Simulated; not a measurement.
**Is this SnTe5 stable against decomposition?**

Method: DFT PBE, scalar-relativistic, plane waves, PAW. All cells share a 420 eV cutoff and Γ-centred k meshes spaced at most about 0.3 Å⁻¹ (about 0.25 or finer for metals, 2π included). No spin polarisation.

Energies over the elements count from the elements' standard structures at the same level, with no fitted energy shifts. The references include grey tin.

These are static total energies at zero pressure. These runs have no spin–orbit coupling, which can matter for Te. The reference form of Te is held partly by dispersion forces, which this level lacks.

The competitors are the elements and 2 reference phases of this chemical system (from databases or known types: SnTe, SnTe3), relaxed at the same level; other known phases may be missing.

The candidate was reached from: Hf5Pb type (P4/mmm).

```cif
data_structure
_symmetry_space_group_name_H-M 'P 1'
_symmetry_Int_Tables_number 1
_cell_length_a 3.8908
_cell_length_b 3.8908
_cell_length_c 11.4189
_cell_angle_alpha 90.000
_cell_angle_beta 90.000
_cell_angle_gamma 90.000
_cell_volume 172.87
loop_
_atom_site_label
_atom_site_type_symbol
_atom_site_fract_x
_atom_site_fract_y
_atom_site_fract_z
_atom_site_occupancy
Sn1 Sn 0.50000 0.50000 0.00000 1
Te1 Te 0.50000 0.50000 0.34085 1
Te2 Te 0.50000 0.50000 0.65916 1
Te3 Te 0.00000 0.00000 0.16052 1
Te4 Te 0.00000 0.00000 0.83948 1
Te5 Te 0.00000 0.00000 0.50000 1
```

Q: Where does it stand against these competitors?

A: Not stable. Its formation energy is 0.199 eV/atom. The lowest competing mixture at this composition is this:

| phase | space group | source | share of atoms | ΔE_f (eV/atom) |
| --- | --- | --- | --- | --- |
| Te | - | element | 0.6667 | 0.000 |
| SnTe | Fm-3m (No. 225) | Materials Project | 0.3333 | -0.288 |

The mixture lies at -0.096 eV/atom, and the candidate lies 0.30 eV/atom above it. The candidate matches no cell in the subsets of the Crystallography Open Database and the Materials Project at hand. The margin is far too high for a likely synthesis.
